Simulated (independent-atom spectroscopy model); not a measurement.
Simulated for a thin specimen: atoms × partial cross section (first Born approximation, Dirac-Hartree-Slater continuum), single scattering, no white lines or giant resonances. Listed are K, p, d and f edges from 35 to 3200 eV; where a pair is split by more than 0.35 of the window only the lower edge is given, and overlap of windows is ignored. Conditions: 80 keV beam, collection semi-angle 50 mrad, window 50 eV.

Q: Which composition gives this spectrum?

| edge (eV) | relative intensity |
| --- | --- |
| 37 | 100.0 |
| 244 | 2.4 |
| 424 | 0.53 |
| 532 | 2.1 |
| 1809 | 0.088 |
| 2281 | 0.025 |

In this model the signal per atom, relative to the largest, is 1.00 for the peak at 37, 0.00712 for the peak at 532.

A. W₂O₃
B. W₃O
C. W₂O
D. WO₃

A: D. Assignments: 37 W O2,3, 244 W N4,5, 424 W N3, 532 O K, 1809 W M5, 2281 W M3. Intensity over signal per atom gives W 100.0/1.00 ≈ 100, O 2.1/0.00712 ≈ 300, in the ratio 1 : 3.
